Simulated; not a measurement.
HfO2:
Space group P2₁/c (No. 14); a = 5.162 Å, b = 5.212 Å, c = 5.353 Å, α = 90.00°, β = 99.66°, γ = 90.00°

```json
[
 {"atom": "Hf", "site": "4e", "symmetry": "1", "x": "0.2757", "y": "0.0429", "z": "0.2084"},
 {"atom": "O", "site": "4e", "symmetry": "1", "x": "0.5508", "y": "0.2572", "z": "0.0234"},
 {"atom": "O", "site": "4e", "symmetry": "1", "x": "0.0671", "y": "0.3286", "z": "0.3485"}
]
```

Relaxed at zero pressure with the unnamed program at the PBE level (PAW).

Task: The volume is raised by 6 % and shape and atoms relax at that volume. What pressure results, and how do the axes share the change?

Result: -9.6 GPa; a 2.1 %, b 1.5 %, c 2.5 %; the energy rises by 23 meV/atom.

Task: The gap sampled on the k-mesh is 4.04 eV before. And after?

Result: 4.13 eV.

Task: Give the new structure.

Result: 
Space group P2₁/c (No. 14); a = 5.2679 Å, b = 5.2886 Å, c = 5.4872 Å, α = γ = 90.00°, β = 100.12°

| atom | site | symmetry | x | y | z |
|---|---|---|---|---|---|
| Hf | 4e | 1 | 0.2728 | 0.0478 | 0.2113 |
| O | 4e | 1 | 0.5428 | 0.2576 | 0.0363 |
| O | 4e | 1 | 0.0620 | 0.3201 | 0.3587 |

The phase is kept; no other phase was compared at this pressure.

Space group P2_1/c. The cell was relaxed with PBE under the symmetry of its start. The run is not spin-polarised. Scalar-relativistic: spin–orbit coupling is off unless named, which matters more the heavier the elements.

Potentials: the earlier of the program's two PAW sets.
